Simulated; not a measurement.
W:
```
CELL_PARAMETERS angstrom
      3.06360     0.00000     0.00000
     -1.53180     2.65316     0.00000
      0.00000     0.00000    30.00000
ATOMIC_POSITIONS crystal
  W  0.33333 0.66667 0.47172
  W  0.66667 0.33333 0.52828
```
Free-standing layer in the xy plane with vacuum along z and no interaction between images.

Relaxed with r²SCAN+D4. Special points in fractions of this cell's reciprocal vectors: Γ (0.000, 0.000, 0.000); M (0.500, 0.000, 0.000); K (0.333, 0.333, 0.000).

List the band energies nearest the Fermi level at these points for r²SCAN+D4 in a plane-wave PAW code.

In eV from the Fermi level; about four levels below and three above (degenerate sets whole), none deeper than 8.9 eV; points with the same levels are listed once.

| k | below | above |
|---|---|---|
| Γ | -2.07 -2.07 -1.84 -1.84 -1.28 | 0.25 2.95 2.95 |
| M | -3.20 -1.69 -0.56 -0.08 | 1.69 3.24 3.24 |
| K | -2.34 -1.17 -1.17 -0.12 | 3.28 3.28 3.84 |

Space group P-3m1 (buckled honeycomb). The layer was typed in or built on a layer type; whether it exists free-standing was not checked. The cell was relaxed with r²SCAN+D4 under the symmetry of its start; its stability against distortions is not shown here. The workflow began spin-polarised and lost its moments. The pairwise dispersion correction was not fitted to metals. Scalar-relativistic: spin–orbit coupling is off unless named, which matters more the heavier the elements.

Potentials: the later of the program's two PAW sets.
